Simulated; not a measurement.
The relaxed structure here is a generated cell of Ru: the first start was made by placing the elements on the sites of a structure type, and the end was not matched to a known phase here, so it may be hypothetical. Known forms of Ru include space group No. 194.

One stationary structure of Ru. Calculation: PBE (plane waves to 420 eV, PAW, scalar-relativistic).

```cif
data_Ru2
_chemical_formula_sum 'Ru2'
_space_group_name_H-M_alt 'P 1'
_space_group_IT_number 1
_cell_length_a 3.85696
_cell_length_b 3.85696
_cell_length_c 3.85696
_cell_angle_alpha 60.000
_cell_angle_beta 60.000
_cell_angle_gamma 60.000
loop_
_space_group_symop_operation_xyz
  'x, y, z'
loop_
_atom_site_label
_atom_site_type_symbol
_atom_site_fract_x
_atom_site_fract_y
_atom_site_fract_z
_atom_site_occupancy
Ru1 Ru 0.75000 0.75000 0.75000 1
Ru2 Ru 0.50000 0.50000 0.50000 1
```

Find the space group and the Wyckoff positions (tolerance 0.01 Å).

Space group Fd-3m, origin choice 1 (No. 227); a = b = c = 5.4546 Å, α = β = γ = 90.00°

| atom | site | symmetry | x | y | z |
|---|---|---|---|---|---|
| Ru | 8a | -43m | 0.0000 | 0.0000 | 0.0000 |

This is the diamond type.

Give the shortest distances between elements (the closest pairs, up to four, under 3.6 Å).

Ru–Ru 2.36 Å.

- Volume per atom = 20.29 Å³
- Band gap = zero (metallic)
- Density of states at the Fermi level = about 0.86 states/eV/atom (0.05 eV Fermi–Dirac broadening, 15×15×15 k-mesh)

The run was done without spin polarisation, so magnetism was not tested.

The run could not lose the symmetry of its start: the end is stationary, and may be a saddle point rather than a minimum.

All atoms sit on sites fixed by symmetry, so only the cell could relax.
